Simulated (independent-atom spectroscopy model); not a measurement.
Simulated: specular X-ray reflectivity by Parratt recursion with Névot-Croce roughness and Henke factors; no beam divergence or background; θ is the grazing angle of incidence, not 2θ. Photon energy 6930.3 eV (λ = 1.7890 Å).

Q: A film of NiO lies on Si (density 2.33 g/cm³, roughness 0.42 nm). What thickness, density and surface roughness give this curve?

(θ (°), log₁₀ R): (0.080, 0.00), (0.110, -0.01), (0.140, -0.01), (0.170, -0.01), (0.200, -0.01), (0.230, -0.01), (0.260, -0.02), (0.290, -0.02), (0.320, -0.03), (0.350, -0.04), (0.380, -0.07), (0.410, -0.60), (0.440, -0.55), (0.470, -1.62), (0.500, -1.03), (0.530, -1.25), (0.560, -2.30), (0.590, -1.46), (0.620, -1.58), (0.650, -2.60), (0.680, -2.05), (0.710, -1.81), (0.740, -2.25), (0.770, -3.15), (0.800, -2.25), (0.830, -2.20), (0.860, -2.79), (0.890, -3.31), (0.920, -2.53), (0.950, -2.53), (0.980, -3.17), (1.010, -3.61), (1.040, -2.82), (1.070, -2.81), (1.100, -3.42), (1.130, -4.05), (1.160, -3.13), (1.190, -3.07), (1.220, -3.59), (1.250, -4.70)

A: The curve was made with thickness 39.1 nm, density 5.95 g/cm³ and roughness 0.75 nm. In a fit the fringe spacing fixes the thickness, the fringe contrast, and the critical angle where the film's is the higher one, the density, and the decay at high angle the roughness. Three successive clear minima on this grid, from 0.89° to 1.13°, give λ/(2Δsin θ) ≈ 43 nm without a refraction correction.
